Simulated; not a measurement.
# Fr (fcc)

The computed numbers are results of PBE, scalar-relativistic (no spin polarisation) in a plane-wave PAW code at 600 eV, Γ-centred 10×10×10 mesh, 0.05 eV Gaussian smearing. The datasets are the program's generated set soft_2.

```yaml
crystal:
  lattice:
    - [0.00000, 4.19531, 4.19531]
    - [4.19531, 0.00000, 4.19531]
    - [4.19531, 4.19531, 0.00000]
  atoms:
    - { symbol: Fr, position: [0.00000, 0.00000, 0.00000] }
```

At this volume the pressure is -0.29 GPa; it isn't quite the equilibrium of this level of theory.

```
Space group : Fm-3m (No. 225)
Volume      : 147.68 Å³/atom
Band gap    : zero (metallic)
```

(1) Estimate the density of states at the Fermi level at this level of theory (PBE).

Answer:

(1) 1.4 states/(eV·atom).

With 19 valence electrons in the calculation's cell and no magnetic order, the bands, two electrons each, can't all be full or empty: band theory demands a metal.

For elements this heavy, spin–orbit coupling would shift levels and gaps; it isn't included here.

Cost: the PBE single point behind this took 49 s on 2 threads (processor not recorded). The program was a development build.
